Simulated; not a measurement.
# BiRh$_{2}$: course of a relaxation

All numbers below come from DFT PBEsol, scalar-relativistic, plane waves, PAW. Run with 420 eV cutoff, 12×12×12 k-mesh, Gaussian smearing of 0.10 eV, no spin polarisation.

What was changed in PIr2: Ir → Rh, P → Bi on all its sites, cell and atoms relaxed.

Spin–orbit coupling is left out, which can shift energies with elements as heavy as these.

Command:

```bash
dft run input.yaml --threads 1 --pin off --max-ram 2560MiB --backend cpu --events-out ev --progress --plain --runs-dir out
```

Input:

```yaml
crystal:
  lattice:
    - [0.0, 3.0593481983, 3.0593481983]
    - [3.0593481983, 0.0, 3.0593481983]
    - [3.0593481983, 3.0593481983, 0.0]
  atoms:
    - { symbol: Bi, position: [0.0, 0.0, 0.0] }
    - { symbol: Rh, position: [0.25, 0.25, 0.25] }
    - { symbol: Rh, position: [0.75, 0.75, 0.75] }
basis:
  ecutwfc: 420
kpoints:
  mp_grid: { grid: [12, 12, 12] }
hamiltonian:
  xc: pbesol
scf:
  occupations: { method: gaussian, width: 0.1 }
output:
  forces: true
  stress: true
  eigenvalues: true
relax:
  adjacent_minimum: "off"
  f_tol: 0.01
  max_steps: 60
  cell: { stress_tol: 0.1 }
```

F is the free energy. Steps run on the plane waves of an earlier cell, but the last one, and at times one on the way, on a freshly chosen basis, so a repeated geometry can differ a little in energy.

Steps:

| step | F − F(1) (eV) | largest force component (eV/Å) | V (Å³/atom) | P (GPa) |
| --- | --- | --- | --- | --- |
| 1 | 0.0000 | 0.000 | 19.090 | 0.21 |
| 2 | 0.0001 | 0.000 | 19.149 | -0.27 |
| 3 | 0.0000 | 0.000 | 19.116 | 0.00 |
| 4 | -0.0001 | 0.000 | 19.116 | 0.00 |

Relaxed structure:

```
CELL_PARAMETERS angstrom
0.00000 3.06075 3.06075
3.06075 0.00000 3.06075
3.06075 3.06075 0.00000
ATOMIC_POSITIONS crystal
Bi 0.00000 0.00000 0.00000
Rh 0.25000 0.25000 0.25000
Rh 0.75000 0.75000 0.75000
```

The structure is cubic, space group Fm-3m (No. 225). Conventional cell: a = 6.121 Å, b = 6.121 Å, c = 6.121 Å, α = 90.00°, β = 90.00°, γ = 90.00°. Bi (site symmetry m-3m) has 8 Rh at 2.65 Å as nearest neighbours. Rh (site symmetry -43m) has 4 Bi at 2.65 Å as nearest neighbours.

The run converged. Time: 23 s on 1 thread of Arm Neoverse V2 (shared host), peak memory 0.4 GiB.